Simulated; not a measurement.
## Energy against volume for HfS2 (CdI2 type)

HfS$_{2}$ (CdI2 type)

```yaml
crystal:
  lattice:
    - [3.63033, 0.00000, 0.00000]
    - [-1.81516, 3.14395, 0.00000]
    - [0.00000, 0.00000, 5.87901]
  atoms:
    - { symbol: Hf, position: [0.00000, 0.00000, 0.00000] }
    - { symbol: S, position: [0.33333, 0.66667, 0.24460] }
    - { symbol: S, position: [0.66667, 0.33333, 0.75540] }
```

This relaxed cell (volume V₀) is scaled evenly in all directions, its shape held. The atoms relax within the cell's symmetry.

These are r2SCAN+rVV10 (plane waves to 500 eV, PAW, scalar-relativistic) values and carry that method's errors. k mesh 10×10×6 (Γ-centred), Fermi-Dirac smearing 0.05 eV. E stands for the smeared free energy. Stress and pressure are positive under compression. With the shape held, the modulus is that of even scaling; a crystal free to change shape is softer. HfS2 is run without spin polarisation. HfS2 was relaxed with its symmetry unable to fall. Spin-orbit coupling is left out, though Hf is heavy. The zero of ΔE is the relaxed starting cell.

```
V (Å³/cell)  ΔE (kJ/mol of atoms)  P (GPa)
-----------  --------------------  -------
56.36                       11.23     12.1
58.51                        6.73      8.8
60.66                        3.55      6.0
62.81                        1.49      3.6
64.95                        0.35      1.7
67.10                        0.00      0.0
69.25                        0.31     -1.4
71.39                        1.19     -2.6
73.54                        2.54     -3.6
75.69                        4.30     -4.5
77.84                        6.41     -5.3
```

Derived quantities:

- Pressure at the smallest volume = 12.1 GPa
- Energy cost of the largest compression = 116.4 meV/atom
- Energy cost of the largest expansion = 66.4 meV/atom
- Bulk modulus at fixed cell shape B₀ (third-order Birch-Murnaghan fit) = 48.1 GPa
- Pressure derivative B₀′ (fit) = 4.2
- Equilibrium volume of the fit = 22.37 Å³/atom
- Pressure for 5 % compression (fit) = 2.8 GPa

The 11 points together took roughly 13 core-minutes.

(A scan under strain: stresses follow from slopes of the energy per volume, elastic moduli from its curvatures.)
